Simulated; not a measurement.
An input:

Input:
```yaml
crystal:
  lattice:
    - [3.4138633674, 0.0, 0.0]
    - [-1.7069316837, 2.9564924012, 0.0]
    - [0.0, 0.0, 19.7498477394]
  atoms:
    - { symbol: Ti, position: [0.0, 0.0, 0.0] }
    - { symbol: Ti, position: [0.0, 0.0, 0.3335068494] }
    - { symbol: Ti, position: [0.0, 0.0, 0.6664931506] }
    - { symbol: S, position: [0.3333333333, 0.6666666667, 0.071909789] }
    - { symbol: S, position: [0.3333333333, 0.6666666667, 0.4054169686] }
    - { symbol: S, position: [0.3333333333, 0.6666666667, 0.7384182773] }
    - { symbol: S, position: [0.6666666667, 0.3333333333, 0.2615817227] }
    - { symbol: S, position: [0.6666666667, 0.3333333333, 0.5945830314] }
    - { symbol: S, position: [0.6666666667, 0.3333333333, 0.928090211] }
kpoints:
  mp_grid: { grid: [14, 14, 2] }
basis: { xc_grid: 2 }
hamiltonian:
  xc: pbe
  pseudopotentials: { kind: paw }
scf:
  occupations: { method: gaussian, width: 0.05 }
relax:
  f_tol: 0.01
  max_steps: 60
  cell: { stress_tol: 0.008 }
output: { eigenvalues: true }
```

Q: How many symmetry operations and irreducible k-points will the run report?

A: 12 operations, 48 of 392 k-points.

Q: With a cutoff of 420 eV, how many plane waves at Γ?

A: 3895.

It took around 90 core-seconds (rough) on shared server cores.

Space group P-3m1 (CdI2 type). The PBE relaxation kept the symmetry of its start. The run is not spin-polarised. A crystal of weakly bound layers computed without a dispersion correction: the cell and the soft elastic constants depend strongly on that.

Potentials: the later of the program's two PAW sets.

The program is a plane-wave DFT code.
